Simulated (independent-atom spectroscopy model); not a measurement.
X-ray reflectivity of CuO / Rh / Si₃N₄ / Si

Model calculation of the specular X-ray reflectivity by Parratt recursion with Névot-Croce roughness and Henke factors; no beam divergence or background; θ is the grazing angle of incidence, not 2θ. Photon energy 8047.8 eV; layers from the top.

| layer | density (g/cm³) | thickness (nm) | roughness of its top (nm) |
| --- | --- | --- | --- |
| CuO | 6.22 | 5.7 | 0.66 |
| Rh | 10.83 | 10.6 | 0.22 |
| Si₃N₄ | 3.14 | 1.96 | 0.33 |
| Si | 2.33 | substrate | 0.29 |

(θ (°), log₁₀ R): (0.100, -0.01), (0.150, -0.01), (0.200, -0.01), (0.250, -0.02), (0.300, -0.03), (0.350, -0.06), (0.400, -0.14), (0.450, -0.41), (0.500, -1.15), (0.550, -1.67), (0.600, -2.07), (0.650, -3.91), (0.700, -2.03), (0.750, -1.74), (0.800, -1.82), (0.850, -2.19), (0.900, -2.98), (0.950, -3.16), (1.000, -2.68), (1.050, -2.63), (1.100, -2.82), (1.150, -3.19), (1.200, -3.50), (1.250, -3.55), (1.300, -3.74), (1.350, -4.56), (1.400, -4.37), (1.450, -3.57), (1.500, -3.31), (1.550, -3.29), (1.600, -3.48), (1.650, -3.96), (1.700, -5.35), (1.750, -4.62), (1.800, -4.06), (1.850, -3.92), (1.900, -3.94), (1.950, -4.04), (2.000, -4.19), (2.050, -4.44), (2.100, -4.97), (2.150, -5.84), (2.200, -4.83), (2.250, -4.41), (2.300, -4.26), (2.350, -4.30), (2.400, -4.50), (2.450, -4.94), (2.500, -5.99), (2.550, -5.89)

The reflectivity stays below one half from 0.45° on. Away from its ends the grid shows 6 minima deeper than 0.02 in log₁₀ R, and log₁₀ R is -5.9 at 2.55°.
